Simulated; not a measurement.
CsCl (CsCl type, Pm-3m) at seven volumes, plane-wave PAW PBE, scaled uniformly. One row is withheld.

```csv
V (Å³/atom),P (GPa),gap on the k-mesh (eV)
33.857,1.72,5.37
34.973,1.04,5.28
36.089,?,?
37.206,0.00,5.01
38.322,-0.39,4.88
39.438,-0.72,4.77
40.554,-1.00,4.66
```

Task: Fit the shown pressures and predict the withheld one.

Result: P = (3/2)B₀(x^(7/2) − x^(5/2))[1 + (3/4)(B′ − 4)(x − 1)] with x = (V₀/V)^(2/3). Least squares on the six rows gives V₀ = 37.212 Å³/atom, B₀ = 14.4 GPa, B′ = 4.99. At V = 36.089, x = 1.0206 and P = 0.48 GPa. The run itself gave 0.47 GPa.

Task: Do the same for the gap.

Result: A parabola in y = ln(V/V₀) gives E_g = 5.01 + (-4.1)y + (-1)y² eV; at y = -0.0306 that is 5.13 eV. The run gave 5.14 eV.

The cell was relaxed with PBE under the symmetry of its start. Spin–orbit coupling is left out wherever it is not named.

Potentials: the later of the program's two PAW sets.
